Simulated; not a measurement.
Polymorphs of TiPbO$_{3}$, each relaxed with DFT-PBEsol with PAW potentials:

A: cubic perovskite (Pm-3m)
a = b = c = 3.9193 Å, α = β = γ = 90.00°

```json
[
 {"atom": "Pb", "site": "1a", "symmetry": "m-3m", "x": "0.0000", "y": "0.0000", "z": "0.0000"},
 {"atom": "Ti", "site": "1b", "symmetry": "m-3m", "x": "0.5000", "y": "0.5000", "z": "0.5000"},
 {"atom": "O", "site": "3c", "symmetry": "4/mm.m", "x": "0.0000", "y": "0.5000", "z": "0.5000"}
]
```

B: P4mm
a = b = 3.8605 Å, c = 4.2594 Å, α = β = γ = 90.00°

```tsv
atom	site	symmetry	x	y	z
Ti	1b	4mm	0.5000	0.5000	0.4658
Pb	1a	4mm	0.0000	0.0000	0.0059
O	1b	4mm	0.5000	0.5000	0.8794
O	2c	2mm.	0.0000	0.5000	0.3774
```

Question: Order them by energy per atom at 0 K (lowest first) at the level PBEsol.

Answer: B (+0 meV/atom), A (+17 meV/atom)

Question: Give each one's gap.

Answer: A 1.57 eV; B 1.70 eV.

Not the usual ambient phase: A. All cells were relaxed under the symmetry of their starts (and spin orders); stability against distortions was not tested throughout. Rows with no word on spin ran without spin polarisation. Spin–orbit coupling is left out wherever it is not named.

Energies hold the estimated change up to a 700 eV cutoff; steps of a few meV lie near the error of the meshes.

Potentials: the later of the program's two PAW sets.
